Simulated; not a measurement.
The relaxed structure here is a generated cell of V: the first start was made by placing the elements on the sites of a structure type, and the end was not matched to a known phase here, so it may be hypothetical. Known forms of V include space group No. 229.

One stationary structure of V. Method: r2SCAN (plane waves to 500 eV, PAW, scalar-relativistic).

```xyz
4
Lattice="4.3891 0.0000 0.0000 0.0000 4.3891 0.0000 0.0000 0.0000 2.8253" Properties=species:S:1:pos:R:3 pbc="T T T"
V      0.7674     0.7674     0.0000
V      2.9619     1.4272     1.4126
V      1.4272     2.9619     1.4126
V      3.6218     3.6218     0.0000
```

Task: Find the space group and the Wyckoff positions (tolerance 0.01 Å).

Result: Space group P4₂/mnm (No. 136); a = 4.3891 Å, b = 4.3891 Å, c = 2.8253 Å, α = 90.00°, β = 90.00°, γ = 90.00°

```tsv
atom	site	symmetry	x	y	z
V	4f	m.2m	0.1748	0.1748	0.0000
```

Task: Give the shortest distances between elements (the closest pairs, up to four, under 3.6 Å).

Result: V–V 2.17 Å.

| Property | Value |
|---|---|
| Volume per atom | 13.61 Å³ |
| Band gap | zero (metallic) |
| Density of states at the Fermi level | about 1.1 states/eV/atom (0.05 eV Fermi–Dirac broadening, 11×11×16 k-mesh) |
| Magnetic moment | zero (the starting moments vanished) |

No spin polarisation in the result: the starting moments vanished.

The run could not lose the symmetry of its start: the end is stationary, and may be a saddle point rather than a minimum.
